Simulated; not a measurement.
The relaxed structure here is a generated cell of HfSi: the first start was made by placing the elements on the sites of a structure type, and the end was not matched to a known phase here, so it may be hypothetical.

The end point of a relaxation of HfSi. Space group P6₃/mmc (No. 194), AFLOW prototype AB_hP8_194_ad_f (B_i, as in TiAs). These are r2SCAN (plane waves to 500 eV, PAW, scalar-relativistic) values and carry that method's errors.

```cif
data_Hf4Si4
_chemical_formula_sum 'Hf4 Si4'
_space_group_name_H-M_alt 'P 1'
_space_group_IT_number 1
_cell_length_a 3.71804
_cell_length_b 3.71804
_cell_length_c 13.00284
_cell_angle_alpha 90.000
_cell_angle_beta 90.000
_cell_angle_gamma 120.000
loop_
_space_group_symop_operation_xyz
  'x, y, z'
loop_
_atom_site_label
_atom_site_type_symbol
_atom_site_fract_x
_atom_site_fract_y
_atom_site_fract_z
_atom_site_occupancy
Hf1 Hf 0.33333 0.66667 0.12070 1
Hf2 Hf 0.66667 0.33333 0.62070 1
Hf3 Hf 0.66667 0.33333 0.87930 1
Hf4 Hf 0.33333 0.66667 0.37930 1
Si1 Si 0.00000 0.00000 0.00000 1
Si2 Si 0.00000 0.00000 0.50000 1
Si3 Si 0.33333 0.66667 0.75000 1
Si4 Si 0.66667 0.33333 0.25000 1
```

- Volume per atom = 19.46 Å³
- Band gap = zero (metallic)
- Density of states at the Fermi level = about 0.22 states/eV/atom (0.05 eV Fermi–Dirac broadening, 14×14×4 k-mesh)
- Shortest distances = Hf–Si 2.66 Å; Hf–Hf 3.36 Å
- k-mesh = 14×14×4

Band energies at high-symmetry points (eV from the Fermi level; labels of this space group; no spin-orbit coupling), from −5 eV up to 2.6 eV:

| point | energies |
|---|---|
| Γ | -3.08 -2.43 -1.73 -1.73 -1.06 -1.06 -0.65 -0.65 -0.53 0.81 0.81 0.90 0.90 1.95 1.95 1.97 2.04 2.04 2.49 |
| M | -4.73 -3.94 -3.05 -2.61 -2.59 -1.92 -1.53 -1.40 -1.21 -1.19 -0.85 -0.01 0.62 1.23 2.55 |
| K | -4.24 -4.24 -3.55 -3.55 -3.38 -3.32 -2.14 -2.06 -2.06 -1.97 -1.97 -1.92 1.02 2.15 2.26 2.26 2.51 2.51 |
| A | -4.55 -4.55 -1.52 -1.52 -1.52 -1.52 -1.18 -1.18 0.14 0.14 0.14 0.14 1.16 1.16 1.16 1.16 2.13 2.13 |
| L | -3.36 -3.36 -2.61 -2.61 -1.70 -1.70 -1.60 -1.60 -0.63 -0.63 -0.06 -0.06 2.11 2.11 |
| H | -4.24 -4.24 -3.53 -3.53 -3.35 -3.35 -2.31 -2.31 -2.04 -2.04 -1.71 -1.71 1.46 1.46 2.02 2.02 2.52 2.52 |

No spin polarisation in the result.

The run could not lose the symmetry of its start, so the end can be a saddle point.
